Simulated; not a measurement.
A: CeO$_{2}$ (fluorite), a = b = c = 5.3981 Å, α = β = γ = 90.00°
B: hypothetical PbTe (zinc blende), a = b = c = 7.206 Å, α = β = γ = 90.00°
C: Ni (fcc, Cu type), a = b = c = 3.463 Å, α = β = γ = 90.00°

Scan: energy over volume and axial ratio (atoms clamped). One method and one kind of scan serve all of them; meshes and ranges differ. All were relaxed with their symmetry unable to fall. CeO2 is run without spin polarisation. PbTe was placed on the zincblende prototype; in this space group it isn't among the measured cells at hand, so it is a hypothetical phase, unless it forms under other conditions; the measured ambient cells at hand have space group No. 225. Relaxed Ni ends ferromagnetic. Spin-orbit coupling is left out. Ferromagnetic order is the known ground state of fcc Ni. The 4f shell of Ce is formally empty in CeO2, which is non-magnetic.

Question: Order them by shear modulus C′ = (C11 − C12)/2 (fitted) (highest first) at the level PBEsol (plane waves to 420 eV, PAW, scalar-relativistic).

Answer: A (125 GPa), C (70 GPa), B (1 GPa)

(Under strain, the slope of the energy per volume gives the stress and its curvature an elastic modulus.)
